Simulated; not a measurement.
Mo2N (anti-anatase, space group No. 141) under volume change, plane-wave PAW PBEsol, shape and atoms relaxed at each volume.

| V (Å³/atom) | E − E(relaxed) (meV/atom) | P (GPa) |
|---|---|---|
| 10.706 | 112.1 | 36.97 |
| 11.059 | 46.9 | 22.56 |
| 11.412 | 11.1 | 10.34 |
| 11.765 | 0.0 | 0.00 |
| 12.118 | 9.8 | -8.69 |
| 12.471 | 37.1 | -15.88 |
| 12.824 | 78.8 | -21.87 |

What does a third-order Birch–Murnaghan fit give for V₀, B₀ and B′?

V₀ = 11.77 Å³/atom, B₀ = 313 GPa, B′ = 4.8.

Space group I4_1/amd (anti-anatase). The first step of the workflow began from a Materials Project structure, measured or hypothetical; the Crystallography Open Database files this formula in space group No. 141, but the cells were not matched. Whether it is the stable phase at ambient conditions was not checked. The PBEsol relaxation kept the symmetry of its start; of distortions, only those at the zone centre were tested, and some modes there are weakly imaginary. The run is not spin-polarised.

Potentials: the earlier of the program's two PAW sets. The files were generated under PBE; for other functionals the program regenerates the frozen cores, and for LDA and PBEsol the local potential too.
